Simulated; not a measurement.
## ThB (WC-type structure)

Method: r²SCAN, scalar-relativistic; no spin polarisation; PAW, 500 eV, 10×10×10 k-mesh, Gaussian smearing of 0.05 eV. The datasets are the program's generated set soft_2.

```yaml
crystal:
  lattice:
    - [3.86127, 0.00000, 0.00000]
    - [-1.93063, 3.34395, 0.00000]
    - [0.00000, 0.00000, 3.21109]
  atoms:
    - { symbol: Th, position: [0.00000, 0.00000, 0.00000] }
    - { symbol: B, position: [0.66667, 0.33333, 0.50000] }
```

The structure was built from a prototype; whether the compound forms in it isn't claimed.

The run above is the reference. The same cell was run again with other input settings; several of them aren't fit for production, so the rows show the settings' effect and aren't properties of the material.

| keys changed | outcome | ΔE (meV/atom) | P (GPa) | gap on the mesh (eV) | cell moment (μB) | largest force component (eV/Å) | SCF iterations | rough core-seconds | new warnings |
| --- | --- | --- | --- | --- | --- | --- | --- | --- | --- |
| none (reference) | converged | 0.0 | 0.0 | metal | – | 0.000 | – | – | – |
| hamiltonian.hubbard: {"sites": [{"species": "Th", "l": "f", "u_eff": 4.0}], "double_counting": "amf"} | converged | – | 0.0 | metal | – | 0.000 | 8 | 14 | filled band counts differ across k points |
| hamiltonian.hubbard: {"sites": [{"species": "Th", "l": "f", "u_eff": 8.0}], "double_counting": "amf"} | converged | – | 0.0 | metal | – | 0.000 | 8 | 14 | filled band counts differ across k points |
| hamiltonian.xc: "r2scan" → "pbesol" | converged | – | -3.8 | metal | – | 0.000 | 6 | 5 | – |
| basis.xc_grid: 1; scf.algorithm: "direct_min" | converged | 0.0 | 0.0 | metal | – | 0.000 | 7 | 26 | – |
| crystal.symmetry: {"detect": false}; scf.algorithm: "density_mixing"; scf.mixing.algorithm: "anderson"; scf.mixing.beta: 0.3; scf.mixing.ndim: 2 | converged | 0.0 | 0.0 | metal | – | 0.000 | 14 | 110 | – |

ΔE is the energy with the smearing extrapolated to zero. It is left out where the change alters the Hamiltonian or the spin treatment. The varied runs start from atomic densities (corrected by the program's trained start where that serves), with the default search for lower states unless a row changes it.

**Question.** What happens with these changes: hamiltonian.hubbard: {"sites": [{"species": "Th", "l": "f", "u_eff": 1.0}], "double_counting": "fll"}; scf.occupations.width: 0.05 → 0.15?

**Answer.** outcome converged, P (GPa) 1.4, gap on the mesh (eV) metal, largest force component (eV/Å) 0.000, SCF iterations 8, rough core-seconds 14, new warnings filled band counts differ across k points.

2 further runs (cut off, refused for memory, with changed atoms or starts, or in doubt) are left out.

Of the reference: Scalar-relativistic only: spin–orbit splittings of the heavy atoms' levels are missing. The cell is a metal with an odd number of electrons, and spin polarisation wasn't tried.

Hardware used for the timed runs behind this: 2 threads of Arm Neoverse V1. The hosts were shared with other jobs. The program was a development build.
